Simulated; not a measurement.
# Al₂B₃N₅ and its competing phases

The calculation used an electronic-structure code, DFT PBE, scalar-relativistic, plane waves, PAW. Settings: cutoff 420 eV, Γ-centred meshes spaced at most about 0.3 Å⁻¹ (2π included), Gaussian smearing. No spin polarisation.

Energies over the elements count from the elements' standard structures at the same level (N₂ as a molecule), with no fitted energy shifts.

All energies are static (0 K, no zero-point motion). No dispersion correction is applied, so the spacing and binding between layers, chains or molecules are poorly described (BN P6_3/mmc).

The competitors are the elements and 6 reference phases of this chemical system (from databases or known types, among them AlBN2, AlN, B13N2, BN), relaxed at the same level; other known phases may be missing.

The candidate was reached from: B/Al ordered on a cell of BN, changed on relaxing.

```xyz
10
Lattice="6.6735 -2.2818 0.0000 6.6735 2.2818 0.0000 -0.7957 0.0000 3.1879" Properties=species:S:1:pos:R:3 pbc="T T T"
Al    3.0822    0.3365    2.4760
Al    9.4691    0.3365    0.7119
B     7.8552   -1.8105    0.3040
B     6.6735    0.4127    0.0000
B     4.6961   -1.8105    2.8839
N     4.7085   -0.3720    2.8848
N     9.9962   -0.0834    2.5364
N     2.5551   -0.0834    0.6515
N     7.8427   -0.3720    0.3031
N     6.6735    1.9254    0.0000
```

**Question.** Where does it stand against these competitors?

**Answer.** Not stable. Its formation energy is -1.133 eV/atom. The lowest competing mixture at this composition is this:

```tsv
phase	space group	source	share of atoms	ΔE_f (eV/atom)
AlN	P6_3mc (No. 186)	COD	0.4000	-1.368
BN	P6_3/mmc (No. 194)	Materials Project	0.6000	-1.252
```

The mixture lies at -1.298 eV/atom, and the candidate lies 165 meV/atom above it. The candidate matches no cell in the subsets of the Crystallography Open Database and the Materials Project at hand. It is metastable at best. Whether it is a true minimum wasn't tested by phonons.
